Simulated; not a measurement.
Consider the following.

Starting cell, FeS2 (marcasite type, space group Pnnm):

```yaml
crystal:
  lattice:
    - [4.43883, 0.00000, 0.00000]
    - [0.00000, 5.40951, 0.00000]
    - [0.00000, 0.00000, 3.38961]
  atoms:
    - { symbol: Fe, position: [0.00000, 0.00000, 0.00000] }
    - { symbol: Fe, position: [0.50000, 0.50000, 0.50000] }
    - { symbol: S, position: [0.20628, 0.37518, 0.00000] }
    - { symbol: S, position: [0.70628, 0.12482, 0.50000] }
    - { symbol: S, position: [0.29372, 0.87518, 0.50000] }
    - { symbol: S, position: [0.79372, 0.62482, 0.00000] }
```

Scan: atom 5 (S, nearest neighbour Fe at 2.227 Å; its periodic images, 3.4 Å or more away, move with it) is displaced along Cartesian [111], direction (0.577, 0.577, 0.577) in Cartesian axes, by s. The other atoms stay.

The numbers are results of PBE (plane waves to 420 eV, PAW, scalar-relativistic), not measurements. k mesh 6×5×8 (Γ-centred), Fermi-Dirac smearing 0.05 eV. Energies are smeared free energies. FeS2 is run without spin polarisation. FeS2 was relaxed with its symmetry unable to fall. Relaxed FeS2 has the space group of a phase filed in the COD or a table of measured cells, and wasn't matched to it further. The zero of ΔE is the undisplaced structure.

The scan covers s from -0.220 to 0.220 Å in 11 points.

Question: Is this a single well or a double well?

Answer: A single well with its minimum at or next to zero displacement.

Question: Is the energy the same for displacements of ±0.220 Å, and if not, which side lies higher?

Answer: Not even: the positive side lies higher at ±0.220 Å. With its periodic images moving along, the atom's site symmetry in this cell is m.

Question: What is the force constant k = d²E/ds² of this move at s = 0?

Answer: 11.7 eV/Å².

(For displaced atoms, the force is minus the slope of the energy, and its curvature is a force constant, which sets phonon frequencies.)
